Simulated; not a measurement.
Is this Mg3CdSe4 stable against decomposition?

Computed with an electronic-structure code, DFT PBE, scalar-relativistic, plane waves, PAW. Settings: cutoff 420 eV, Γ-centred meshes spaced at most about 0.3 Å⁻¹, and about 0.25 Å⁻¹ or finer for metals (2π included), Gaussian smearing. No spin polarisation.

The zero of energy is the elements' standard structures at the same level; no fitted shifts are applied.

These are static total energies at zero pressure. The reference form of Se is held partly by dispersion forces, which this level lacks.

The competitors are the elements and 15 reference phases of this chemical system (from databases or known types, among them CdSe, CdSe2, Mg15Cd, Mg2Cd, Mg3Cd, Mg5Cd, Mg5Se, Mg7Cd), relaxed at the same level; other known phases may be missing.

The candidate was reached from: Mg and Cd ordered on rock salt sites.

```yaml
crystal:
  lattice:
    - [5.58050, 0.00000, 0.00000]
    - [0.00000, 5.58050, 0.00000]
    - [0.00000, 0.00000, 5.58050]
  atoms:
    - { symbol: Mg, position: [0.50000, 0.00000, 0.00000] }
    - { symbol: Mg, position: [0.00000, 0.00000, 0.50000] }
    - { symbol: Mg, position: [0.00000, 0.50000, 0.00000] }
    - { symbol: Cd, position: [0.50000, 0.50000, 0.50000] }
    - { symbol: Se, position: [0.00000, 0.50000, 0.50000] }
    - { symbol: Se, position: [0.50000, 0.50000, 0.00000] }
    - { symbol: Se, position: [0.00000, 0.00000, 0.00000] }
    - { symbol: Se, position: [0.50000, 0.00000, 0.50000] }
```

The lowest competing mixture at this composition:

```tsv
phase	space group	source	share of atoms	ΔE_f (eV/atom)
CdSe	F-43m (No. 216)	Materials Project	0.2500	-0.633
MgSe	P6_3mc (No. 186)	Materials Project	0.7500	-1.261
```

Task: What are the hull's energy here, the candidate's formation energy and its margin?

Result: The hull lies at -1.104 eV/atom, the weighted sum of the last column. The candidate has -1.037 eV/atom, which is 67 meV/atom above it. The candidate matches no cell in the subsets of the Crystallography Open Database and the Materials Project at hand. It is metastable at best. Whether it is a true minimum wasn't tested by phonons.
